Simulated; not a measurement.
**Question.** Each is relaxed and computed with plane-wave PAW PBEsol. Which is the only one with a gap?
(A) BW, rock salt
(B) BAs, rock salt
(C) WC, rock salt
(D) MgS, rock salt

**Answer.** D, MgS, rock salt. MgS: gap 2.73 eV (indirect); WC: metal; BW: metal; BAs: metal. Typed or built starts, not in the databases checked: BW, rock salt; BAs, rock salt. Not the usual ambient phase: WC, rock salt; BAs, rock salt. Unstable at this level: BAs, rock salt. All cells were relaxed under the symmetry of their starts (and spin orders); stability against distortions was not tested throughout. Rows with no word on spin ran without spin polarisation. Spin–orbit coupling is left out wherever it is not named.

Potentials: the earlier of the program's two PAW sets. The files were generated under PBE; for other functionals the program regenerates the frozen cores, and for LDA and PBEsol the local potential too.
